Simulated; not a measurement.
TiPbO$_{3}$:
```xyz
5
Lattice="3.8551 0.0000 0.0000 0.0000 3.8551 0.0000 0.0000 0.0000 4.0538" Properties=species:S:1:pos:R:3 pbc="T T T"
Ti     1.9276     1.9276     2.3206
Pb     0.0000     0.0000     0.4308
O      0.0000     1.9276     2.0275
O      1.9276     0.0000     2.0275
O      1.9276     1.9276     0.0453
```

Relaxed with LDA.

### Question
Decompose the optical modes at the zone centre into irreducible representations, and say which are infrared and Raman allowed.

### Answer
Point group 4mm: Γ_opt = 3A1 + B1 + 4E. Infrared: A1, E. Raman: A1, B1, E.

### Question
Assign frequencies (DFPT, LDA in a plane-wave PAW code; without the LO–TO term).

### Answer
E 79, A1 143, E 191, E 274, B1 281, A1 341, E 510, A1 627 cm⁻¹.

Subscripts of B labels follow the axes of the standard setting.

Space group P4mm. Symmetry was held in the LDA relaxation; phonons on a q-mesh show no instability. The run is not spin-polarised. Spin–orbit coupling is left out wherever it is not named.

Potentials: the earlier of the program's two PAW sets. The files were generated under PBE; for other functionals the program regenerates the frozen cores, and for LDA and PBEsol the local potential too.
